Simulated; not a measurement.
LaN (rock salt, space group No. 225) at seven volumes, r²SCAN in a plane-wave PAW code, scaled uniformly. One row is withheld.

```
V (Å³/atom)  P (GPa)
-----------  -------
16.986         14.65
17.546          9.29
18.105          4.28
18.665          0.00
19.225         -3.65
19.785         -6.77
20.345             ?
```

Q: Fit the shown pressures and predict the withheld one.

A: P = (3/2)B₀(x^(7/2) − x^(5/2))[1 + (3/4)(B′ − 4)(x − 1)] with x = (V₀/V)^(2/3). Least squares on the six rows gives V₀ = 18.676 Å³/atom, B₀ = 131 GPa, B′ = 3.57. At V = 20.345, x = 0.9445 and P = -9.62 GPa. The run itself gave -9.44 GPa.

Space group Fm-3m (rock salt). The start of the workflow was typed in or built on a structure type; the Crystallography Open Database files this formula in space group No. 225, but the cells were not matched. Whether it is the stable phase at ambient conditions was not checked. The r²SCAN relaxation kept the symmetry of its start; its stability against distortions is not shown here. Spin–orbit coupling is left out wherever it is not named.

Potentials: the later of the program's two PAW sets.
